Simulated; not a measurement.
Input file of a DFT run on Cm2CCl with the program:

```yaml
crystal:
  lattice:
    - [1.9261955515, 1.1120895202, 7.6329833921]
    - [-1.9261955515, 1.1120895202, 7.6329833921]
    - [0.0, -2.2241790404, 7.6329833921]
  atoms:
    - { symbol: Cm, position: [0.2235293084, 0.2235293084, 0.2235293084], spin: 7.24 }
    - { symbol: Cm, position: [0.7764706916, 0.7764706916, 0.7764706916], spin: 7.24 }
    - { symbol: C, position: [0.5, 0.5, 0.5] }
    - { symbol: Cl, position: [0.0, 0.0, 0.0] }
basis:
  ecutwfc: 420
  ecutrho_ratio: 4
kpoints:
  mp_grid: { grid: [6, 6, 6] }
hamiltonian:
  xc: pbe
scf:
  occupations: { method: gaussian, width: 0.05 }
output:
  forces: true
  stress: true
  eigenvalues: true
  populations: true
magnetization:
  spin_polarized: true
relax:
  f_tol: 0.04
  max_steps: 40
  cell: { stress_tol: 0.4, fix: [volume] }
```

This is a trial structure made by placing the elements on a prototype's sites, so it needn't be the stable form.

What the program printed, in part:

```
Pseudopotentials: kind: paw
Pseudopotential: Cm, paw, valence charge 18, recommended cutoff 420 eV (normal), Cm.paw
Pseudopotential: C, paw, valence charge 4, recommended cutoff 420 eV (normal), C.paw
Pseudopotential: Cl, paw, valence charge 7, recommended cutoff 420 eV (normal), Cl.paw
Crystal: 4 atoms, lattice volume = 98.104 Å³
Basis set: ecut = 420 eV, 1921 PW (Γ), FFT grids on a1−a3, a2−a3, a3, exchange–correlation on 54×54×108 points (8 copies of the dense FFT grid, shifted against one another)
Bands: 37, of which v1, the nominal top of the filled ones, is band 24 counted from 1 (23 counted from 0)
Symmetry: 12 space group operations
Space group: R-3m (ITA 166), of the structure as read, at distance tolerance 4.6e-5 Å
Magnetic group: BNS 166.97 (UNI 1327), of the structure as read, at distance tolerance 4.6e-5 Å
k-points: 32 of 216
Initial density: superposition of atomic densities (chi_scale 0.1, normalization cell, long waves kept (reshape's long-wave potential 0.74 eV rms))
Starting moments: Σ|m| = 14.48 μB on 2 of 4 sites
Initial wavefunctions: pseudopotential atomic-orbital guess
Functional: x = pbe(κ = 0.804, μ = 0.21951), c = pbe(β = 0.06672)
```

SCF trace (energy estimate counted from the last row; the run made several SCF loops, for ionic steps, more bands or searches for a lower state, numbered loop.iteration):
| iteration | ΔE (eV) | density residual (eV) | M (μB) |
| --- | --- | --- | --- |
| 1.1 | -18.766 | 2.33e2 | 13.255 |
| 1.2 | -5.202 | 4.34e1 | 13.547 |
| 1.3 | -2.205 | 7.98e0 | 13.501 |
| 1.4 | -0.364 | 1.88e0 | 13.531 |
| 1.5 | -0.193 | 1.07e0 | 13.712 |
| 1.6 | -0.041 | 3.99e-1 | 14.140 |
| 1.7 | 3.0e-03 | 7.95e-2 | 14.488 |
| 1.8 | 0.024 | 1.09e-2 | 14.556 |
| 1.9 | 0.014 | 4.96e-3 | 14.508 |
| 1.10 | 0.013 | 1.84e-3 | 14.506 |
| 1.11 | 0.013 | 7.88e-4 | 14.507 |
| 1.12 | 0.013 | 2.51e-4 | 14.507 |
| 1.13 | 0.013 | 2.71e-5 | 14.507 |
| … | … | … | … |
| 3.13 | 1.6e-05 | 9.52e-11 | 14.510 |
| 4.1 | 1.0e-06 | 5.55e-9 | 14.510 |
| 4.2 | 0.000 | 8.68e-10 | 14.510 |
| 4.3 | 0.000 | 7.85e-11 | 14.510 |

```
SCF converged after 3 iterations
Magnetization: 14.5095 μB (30.7548 up, 16.2452 down)
Absolute magnetization: 14.7718 μB (∫|ρ↑−ρ↓|, with the PAW one-centre terms)
Per-site moments (μB) at R_I (Å): [(6.56486, 1.07062), (6.56486, 1.07062), (-0.11962, 1.07062), (0.01363, 1.37276)]
Free energy (F): -33722.302274 eV
E sigma→0 (E₀):  -33722.299586 eV
Entropy (-TS):   -0.005376 eV (-1.344 meV/atom)
Fermi energy:    11.801131 eV
--- Forces (eV/Å), atoms counted from 1 ---
  atom   1  Cm     0.00000000     0.00000000    -0.03842839
  atom   2  Cm     0.00000000     0.00000000     0.03842839
  atom   3  C      0.00000000     0.00000000     0.00000000
  atom   4  Cl     0.00000000     0.00000000     0.00000000
--- Stress (GPa, compression-positive) ---
       -6.781457       0.000000       0.000000
        0.000000      -6.781457       0.000000
        0.000000       0.000000      -7.252321
  P = ⅓ Tr σ = -6.9384 GPa (-69.384 kbar)
--- Relaxed structure (3 steps of the walk, 2 accepted, 1 SCFs on fresh bases) ---
  F+E_penalty+E_count = -33722.30227429 eV   max|allowed force component| = 3.843e-2 eV/Å   (the final SCF, on the basis selected at the relaxed cell)
  cell:  # Å, volume = 98.1038 Å³
    - [1.92961, 1.11406, 7.60603]
    - [-1.92961, 1.11406, 7.60603]
    - [0.00000, -2.22812, 7.60603]
  atoms:
    - { symbol: Cm, position: [0.22500, 0.22500, 0.22500] }
    - { symbol: Cm, position: [0.77500, 0.77500, 0.77500] }
    - { symbol: C, position: [0.50000, 0.50000, 0.50000] }
    - { symbol: Cl, position: [0.00000, 0.00000, 0.00000] }
--- Löwdin populations: 4 sites ---
  site symbol       q [e]    m [muB]
     0     Cm     17.5257     7.3363
     1     Cm     17.5257     7.3363
     2      C      4.5646    -0.1766
     3     Cl      7.3085    -0.0019
```

In short (PBE): energy lowered by 3.3 meV/atom, pressure -6.9 GPa, gap on the mesh zero (metallic), site spin moments Cm 6.56; C -0.12 μB.

Total energies depend on the potentials used, so only differences within one code and one set of settings carry meaning.

Without a U the 5f levels of Cm lie too near the Fermi level, so their share of the states there, and what hangs on it, is overstated. For elements this heavy, spin–orbit coupling would shift levels and gaps; it isn't included here. Site moments are of spin, integrated over atomic spheres. Only parallel moments were tried, so the real magnetic order may be another. The k-mesh is coarse, so small energy differences aren't converged.

Timing: the PBE fixed-volume relaxation behind this (4 atoms in its input) needed 41 s of wall time on 2 threads (processor not recorded). The program was a development build.
